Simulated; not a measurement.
MgO (space group Pm-3n)

```yaml
crystal:
  lattice:
    - [5.59041, 0.00000, 0.00000]
    - [0.00000, 5.59041, 0.00000]
    - [0.00000, 0.00000, 5.59041]
  atoms:
    - { symbol: Mg, position: [0.25000, 0.00000, 0.50000] }
    - { symbol: Mg, position: [0.75000, 0.00000, 0.50000] }
    - { symbol: Mg, position: [0.50000, 0.75000, 0.00000] }
    - { symbol: Mg, position: [0.50000, 0.25000, 0.00000] }
    - { symbol: Mg, position: [0.00000, 0.50000, 0.75000] }
    - { symbol: Mg, position: [0.00000, 0.50000, 0.25000] }
    - { symbol: O, position: [0.25000, 0.50000, 0.00000] }
    - { symbol: O, position: [0.75000, 0.50000, 0.00000] }
    - { symbol: O, position: [0.00000, 0.75000, 0.50000] }
    - { symbol: O, position: [0.00000, 0.25000, 0.50000] }
    - { symbol: O, position: [0.50000, 0.00000, 0.75000] }
    - { symbol: O, position: [0.50000, 0.00000, 0.25000] }
```

The slice is a {100} plane (indices of the conventional cell) through the point (0.500, 0.000, 0.250) (fractional), spanned by u = [100] and v = [010] in vectors of this cell: u (5.59 Å) and v (5.59 Å, at 90° to u). It covers one period; positions are fractions (u, v).

These are PBEsol (plane waves to 420 eV, PAW, scalar-relativistic) values and carry that method's errors. k mesh 5×5×5. Near the nuclei the fields are pseudised (PAW); where an atom keeps semicore shells as valence, they peak there. MgO was relaxed with its symmetry unable to fall. This structure of MgO comes from the Materials Project and wasn't matched to a measured cell, so whether it has been observed is unchecked; the measured ambient cells at hand have space group No. 225.

Three fields on this plane, each scaled to ten steps between its own extremes (0 low, 9 high; the total valence density on a logarithmic scale, the potential cut 8 eV below its top; x marks points blanked near nuclei; v = 0 in the bottom row):

Map A
```
|xxxxx94200000000000000000249xxxx|
|xxxxx73100000011111000000137xxxx|
|xxxx9521000011122211100001259xxx|
|xxx963110000112222211000011369xx|
|99753210000011222221100000123579|
|44321100000001111111000000011234|
|22111000000000111110000000001112|
|00000000000000000000000000000000|
|00000000000001111111000000000000|
|00000000000111122211110000000000|
|00000000001112222222111000000000|
|00011100001122xxxxx2211000011100|
|0001111001122xxxxxxx221100111100|
|001122110112xxxxxxxxx21101122110|
|001222110122xxxxxxxxx22101122210|
|001222110122xxxxxxxxx22101122210|
|001222110122xxxxxxxxx22101122210|
|001122110112xxxxxxxxx21101122110|
|0001111001122xxxxxxx221100111100|
|00011100001122xxxxx2211000011100|
|00000000001112222222111000000000|
|00000000000111122211110000000000|
|00000000000001111111000000000000|
|00000000000000000000000000000000|
|22111000000000111110000000001112|
|44321100000001111111000000011234|
|99753210000011222221100000123579|
|xxx963110000112222211000011369xx|
|xxxx9521000011122211100001259xxx|
|xxxxx73100000011111000000137xxxx|
|xxxxx94200000000000000000249xxxx|
|xxxxx94200000000000000000249xxxx|
```

Map B
```
|xxxxx98631000000000000013689xxxx|
|xxxxx97521000000000000012579xxxx|
|xxxx9864200000111110000024689xxx|
|xxx997531000011222110000135799xx|
|99987531000011233321100001357899|
|88765310000012233322100000135678|
|66543100000012333332100000013456|
|33221000000012233322100000001223|
|11100000000001111111000000000011|
|00000000000000000000000000000000|
|00000000000000000000000000000000|
|00000111100000xxxxx0000011110000|
|0000112221000xxxxxxx000122211000|
|000112232100xxxxxxxxx00123221100|
|000123333100xxxxxxxxx00133332100|
|000123333100xxxxxxxxx00133332100|
|000123333100xxxxxxxxx00133332100|
|000112232100xxxxxxxxx00123221100|
|0000112221000xxxxxxx000122211000|
|00000111100000xxxxx0000011110000|
|00000000000000000000000000000000|
|00000000000000000000000000000000|
|11100000000001111111000000000011|
|33221000000012233322100000001223|
|66543100000012333332100000013456|
|88765310000012233322100000135678|
|99987531000011233321100001357899|
|xxx997531000011222110000135799xx|
|xxxx9864200000111110000024689xxx|
|xxxxx97521000000000000012579xxxx|
|xxxxx98631000000000000013689xxxx|
|xxxxx98631000000000000013689xxxx|
```

Map C
```
|xxxxx88887778899999887778888xxxx|
|xxxxx88887788899999888778888xxxx|
|xxxx8898888889999999888888988xxx|
|xxx889988888999999999888889988xx|
|88889999888999999999998889999888|
|88899999999999999999999999999988|
|88888999999999999999999999998888|
|78888899999888887888889999988888|
|77788899998876655566788999988877|
|77788899988754322234578899988877|
|77888999887531000001357889998887|
|88889999875300xxxxx0035789999888|
|8889999986410xxxxxxx014689999988|
|999999998630xxxxxxxxx03689999999|
|999999998520xxxxxxxxx02589999999|
|999999997520xxxxxxxxx02579999999|
|999999998520xxxxxxxxx02589999999|
|999999998630xxxxxxxxx03689999999|
|8889999986410xxxxxxx014689999988|
|88889999875300xxxxx0035789999888|
|77888999887531000001357889998887|
|77788899988754322234578899988877|
|77788899998876655566788999988877|
|78888899999888887888889999988888|
|88888999999999999999999999998888|
|88899999999999999999999999999988|
|88889999888999999999998889999888|
|xxx889988888999999999888889988xx|
|xxxx8898888889999999888888988xxx|
|xxxxx88887788899999888778888xxxx|
|xxxxx88887778899999887778888xxxx|
|xxxxx88877778899999887777888xxxx|
```

Q: Assign the maps to these fields: density of the highest valence band (whole band, smooth part); electron localisation function (ELF); electrostatic potential energy of an electron, from the cell's mean.

A: A is the density of the highest valence band (whole band, smooth part); B is the electron localisation function (ELF); C is the electrostatic potential energy of an electron, from the cell's mean.
